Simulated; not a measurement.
Property card for two-dimensional CrGeN4Si

CrGeN4Si:
```
CELL_PARAMETERS angstrom
      2.90169     0.00000     0.00000
     -1.45085     2.51294     0.00000
      0.00000     0.00000    41.00000
ATOMIC_POSITIONS crystal
  N  0.66667 0.33333 0.41336
  Si 0.00000 0.00000 0.42589
  N  0.00000 0.00000 0.46861
  Cr 0.33333 0.66667 0.49633
  N  0.00000 0.00000 0.52398
  Ge 0.00000 0.00000 0.56971
  N  0.66667 0.33333 0.58664
```
The layer is periodic in x and y and isolated along z.

Method: PBE in a plane-wave PAW code. Lattice and atoms are relaxed at this level; other levels are named.

### Structure

```yaml
In-plane lattice: a = 2.902 Å
distance_between_the_outermost_nuclei: 7.10 Å
```

### Electronic structure

```yaml
band_gap: 0.28 eV (indirect)
valence_band_maximum: at Γ
conduction_band_minimum: at K
Ionisation potential (Kohn–Sham): 5.94 from the upper, 5.24 eV from the lower vacuum level
Electron affinity (Kohn–Sham): 5.66 from the upper, 4.96 eV from the lower vacuum level
Electron effective mass, in the valley at K: 0.82 mₑ
Hole effective mass, in the valley at Γ: 4.3 mₑ
step_of_the_vacuum_level_across_the_layer: 0.70 eV
```

Space group P3m1 (Janus MA2Z4-type). The layer was typed in or built on a layer type; whether it exists free-standing was not checked. The cell was relaxed with PBE under the symmetry of its start; its stability against distortions is not shown here. The workflow began spin-polarised and lost its moments. The cell computed holds one magnetic atom, so no antiferromagnetic order was within reach. Scalar-relativistic: spin–orbit coupling is off unless named, which matters more the heavier the elements.

Potentials: the later of the program's two PAW sets.
